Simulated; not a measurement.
**Cs₆AlSb₃: ²⁷Al nuclear quadrupole resonance**

Cell: a COD entry, ions relaxed with PBE at fixed cell.

Space group P2_1/m (No. 11); a = 10.8446, b = 6.5069, c = 12.7074 Å, β = 100.95°.

```csv
site,Wyckoff,site symmetry,x,y,z
Cs1,2e,m,0.6195,0.2500,0.1748
Cs3,2e,m,0.2549,0.2500,0.2831
Cs5,2e,m,0.9575,0.2500,0.4223
Cs7,2e,m,0.5978,0.2500,0.8653
Cs9,2e,m,0.6311,0.2500,0.5186
Cs11,2e,m,0.9470,0.2500,0.0521
Al,2e,m,0.8248,0.7500,0.2209
Sb15,2e,m,0.6885,0.7500,0.3764
Sb17,2e,m,0.0720,0.7500,0.2683
Sb19,2e,m,0.7124,0.7500,0.0173
```

One atom of each set is listed.

The numbers come from a DFT calculation (r2SCAN, plane waves and PAW, scalar-relativistic, 500 eV cutoff, Γ-centred 3×5×3 k-points, Fermi–Dirac smearing 0.02 eV).

²⁷Al: I = 5/2, Q = 146.6 mb (year-2017 value). Static lattice, zero field.

**Question.** At which frequencies do the ²⁷Al NQR lines lie?

**Answer.** For I = 5/2 and η = 0 the lines are 3|C_Q|/20 and twice that; η pulls their ratio below 2.

```
site  atoms  V_zz (10²¹ V/m²)  C_Q (MHz)     η  line frequencies (MHz)
  Al      2              4.36       15.4  0.12              2.35, 4.62
```

At Al V_zz stands upright on the plane through its three neighbours (within 1°).

Without spin–orbit coupling (the program notes it for Sb) the gradients can shift by some per cent, and by up to a factor of two, as the program warns. With these PAW files V_zz is typically within 2 to 3 % of all-electron values, but misses above 10 % occur on Al.

The run behind this (20 atoms in its input) took 3.1 min of wall time on one thread of Intel Xeon 6975P-C (Granite Rapids). Launch command: `dft run input.yaml --threads 1 --pin off --max-ram 3072MiB --backend cpu --events-out ev --progress --plain --runs-dir out`. The host was shared, and the program was a development build.
